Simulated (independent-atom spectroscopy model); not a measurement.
**X-ray reflectivity of MoSe₂ / B₄C / Sn / InSb / SiC**

Calculated: specular X-ray reflectivity by Parratt recursion with Névot-Croce roughness and Henke factors; no beam divergence or background; θ is the grazing angle of incidence, not 2θ. Photon energy 6930.3 eV; layers from the top.

```tsv
layer	density (g/cm³)	thickness (nm)	roughness of its top (nm)
MoSe₂	5.96	11.7	0.21
B₄C	2.41	12	0.97
Sn	7.17	1.64	0.42
InSb	5.62	9.9	0.46
SiC	3.21	substrate	0.4
```

(θ (°), log₁₀ R): (0.080, -0.01), (0.110, -0.02), (0.140, -0.02), (0.170, -0.03), (0.200, -0.03), (0.230, -0.04), (0.260, -0.05), (0.290, -0.08), (0.320, -0.26), (0.350, -0.20), (0.380, -0.18), (0.410, -0.29), (0.440, -0.62), (0.470, -1.34), (0.500, -1.38), (0.530, -1.40), (0.560, -1.64), (0.590, -1.91), (0.620, -2.38), (0.650, -2.95), (0.680, -1.95), (0.710, -1.59), (0.740, -1.52), (0.770, -1.70), (0.800, -2.14), (0.830, -3.09), (0.860, -2.94), (0.890, -2.53), (0.920, -2.49), (0.950, -2.58), (0.980, -2.76), (1.010, -3.17), (1.040, -4.29), (1.070, -3.10), (1.100, -2.57), (1.130, -2.39), (1.160, -2.45), (1.190, -2.74), (1.220, -3.46), (1.250, -4.37), (1.280, -3.29), (1.310, -3.05), (1.340, -3.06), (1.370, -3.21), (1.400, -3.47), (1.430, -3.96), (1.460, -4.61), (1.490, -3.68), (1.520, -3.23), (1.550, -3.07), (1.580, -3.13), (1.610, -3.45), (1.640, -4.33), (1.670, -4.53), (1.700, -3.71), (1.730, -3.50), (1.760, -3.54), (1.790, -3.74), (1.820, -4.04), (1.850, -4.43)

The reflectivity stays below one half from 0.44° on. Away from its ends the grid shows 7 minima deeper than 0.02 in log₁₀ R, and log₁₀ R is -4.4 at 1.85°.
